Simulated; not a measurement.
Consider the following.

PbSe:
```yaml
crystal:
  lattice:
    - [0.00000, 3.08524, 3.08524]
    - [3.08524, 0.00000, 3.08524]
    - [3.08524, 3.08524, 0.00000]
  atoms:
    - { symbol: Pb, position: [0.50000, 0.50000, 0.50000] }
    - { symbol: Se, position: [0.00000, 0.00000, 0.00000] }
```

This is the HSE06-relaxed structure.

Task: All from HSE06 (plane waves, PAW), unless another level is named. Predict the band gap.

Result: 0.78 eV (direct).

Task: And the valence-band maximum?

Result: at L.

Space group Fm-3m (rock salt). Symmetry was held in the HSE06 relaxation. The cell began as a hypothetical tenorite-type one, which turned into rock salt in a PBEsol relaxation before the HSE06 one; over both, the volume per formula unit fell by 31 %. The hybrid was solved on a coarse mesh, the path and, where they were found, the r²SCAN edge points; its band edges are the extreme levels among these. Scalar-relativistic: spin–orbit coupling is off unless named, which matters more the heavier the elements.

Potentials: the later of the program's two PAW sets.
